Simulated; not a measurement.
The relaxed structure here is a generated cell of Zr: the first start was made by a random draw of sites in a space group, and the end was not matched to a known phase here, so it may be hypothetical. Known forms of Zr include space group No. 194.

One stationary structure of Zr. Space group R-3m (No. 166), AFLOW prototype A_hR3_166_ac (C19, as in Sm). The numbers are results of PBE (plane waves to 420 eV, PAW, scalar-relativistic), not measurements.

```cif
data_Zr9
_chemical_formula_sum 'Zr9'
_space_group_name_H-M_alt 'R-3m :H'
_space_group_IT_number 166
_space_group_name_Hall '-R 3 2"'
_cell_length_a 3.22402
_cell_length_b 3.22402
_cell_length_c 23.39763
_cell_angle_alpha 90.000
_cell_angle_beta 90.000
_cell_angle_gamma 120.000
loop_
_atom_site_label
_atom_site_type_symbol
_atom_site_symmetry_multiplicity
_atom_site_Wyckoff_symbol
_atom_site_fract_x
_atom_site_fract_y
_atom_site_fract_z
_atom_site_occupancy
Zr1 Zr 6 c 0.00000 0.00000 0.22283 1
Zr2 Zr 3 a 0.00000 0.00000 0.00000 1
```
(The calculation used a cell of 3 atoms; values per cell refer to that cell.)

| Item | Value |
|---|---|
| Volume per atom | 23.40 Å³ |
| Band gap | zero (metallic) |
| Density of states at the Fermi level | about 1.2 states/eV/atom (0.05 eV Fermi–Dirac broadening, 17×17×17 k-mesh) |
| Shortest distances | Zr–Zr 3.19 Å |
| k-mesh | 17×17×17 |

No spin polarisation in the result.

It was reached from a disturbed copy of a Cmmm (No. 65) cell, against which it lies -0.11 eV/atom.
